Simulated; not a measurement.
# How much do the gradients of Bi2C3N6 depend on the method?

Cell: a Materials Project structure (computed, not necessarily an observed phase), its atoms then relaxed with PBE in this cell.

Space group R-3c:H (No. 167); a = 6.8367, c = 29.9099 Å, γ = 120.00°.

```csv
site,Wyckoff,site symmetry,x,y,z
Bi,12c,3.,0.0000,0.0000,0.8378
C,18e,.2,0.6175,0.9508,0.9167
N,36f,1,0.6480,0.9163,0.8775
```

One atom of each set is listed; the run and its k-mesh use a cell of 22 atoms with edges of 10.72, 10.72, 10.72 Å.

First run. Level of theory: DFT, PBE, plane waves and PAW, scalar-relativistic, 420 eV cutoff, Γ-centred 5×5×5 k-points, Fermi–Dirac smearing 0.02 eV.

```
site  V_zz (10²¹ V/m²)     η
  Bi            -10.90  0.00
   C             -3.25  0.10
   N             -1.93  0.32
```

Second run. The same atoms and settings, except that the functional is r2SCAN and the cutoff is 500 eV.

(1) Given the first result, estimate the second.

Results:

(1) 

```json
{"site": "Bi", "V_zz": "-11.39", "η": "0.00", "change of V_zz": "-0.49"}
{"site": "C", "V_zz": "-3.74", "η": "0.08", "change of V_zz": "-0.49"}
{"site": "N", "V_zz": "-1.99", "η": "0.39", "change of V_zz": "-0.06"}
```

The largest change of V_zz is on Bi, from -10.90 to -11.39. In per cent, |V_zz| changes by +5 on Bi, +15 on C, +3 on N (all sites that start above 0.5).

Spin–orbit coupling is left out, which by the program's warning shifts gradients at and beside heavy atoms such as Bi by some per cent, and by up to a factor of two.
For the second run: At this cell the principal stresses reach 5 GPa in size with r2SCAN, which can matter for small gradients. The largest force is 0.5 eV/Å, so the atoms aren't at the calculated equilibrium and relaxing them would move these values.

Of two timed runs behind this (inputs of 22 atoms), the shorter needed 2.1 min of wall time and the longer 2.4 min, on 2 threads of Intel Xeon at 2.5 GHz (Skylake/Cascade Lake). Launch command: `dft run input.yaml --threads 2 --pin off --max-ram 5120MiB --backend cpu --events-out ev --progress --plain --runs-dir out`. The hosts were shared, and the program was a development build.
